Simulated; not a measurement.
Values for one crystal, relaxed and computed with DFT-r²SCAN with PAW potentials; other levels are named.

| Quantity | Result |
|---|---|
| Volume per atom | 28.99 Å³ |
| Electronic character | metallic (no gap) |
| Density of states at the Fermi level | 1.4 states/eV per atom (mean over ±0.08 eV) |
| Formation energy from the elements (no fitted shifts) | -0.52 eV/atom |

Problem. Which compound is it?
A. InPt3, Cu3Au type
B. Ce3Sn, Cu3Au type
C. LaAg2, Imma (La on 4e, Ag on 8h)
D. AlRu, R-3m (Al on 3a, Ru on 3b)

Solution. B, Ce3Sn, Cu3Au type

Space group Pm-3m (Cu3Au type). The first step of the workflow began from a Materials Project structure, measured or hypothetical; the Crystallography Open Database files this formula in space group No. 221, but the cells were not matched. Its standing as an ambient phase is unchecked. Symmetry was held in the r²SCAN relaxation; whether a distortion lowers the energy is not shown. Magnetic state: ferromagnetic, the only order run, not a proven ground state. The 4f shell is in the valence, and the state reached may lie above the lowest one. Other orbital occupations within this spin state were not tried. No Hubbard U is applied. The references for the formation energy are fcc Ce, run without spin polarisation, and diamond-type Sn. A magnetic state of Ce was not compared; if it lies lower, the formation energy is less negative. Scalar-relativistic: spin–orbit coupling is off unless named, which matters more the heavier the elements.

Potentials: the later of the program's two PAW sets.
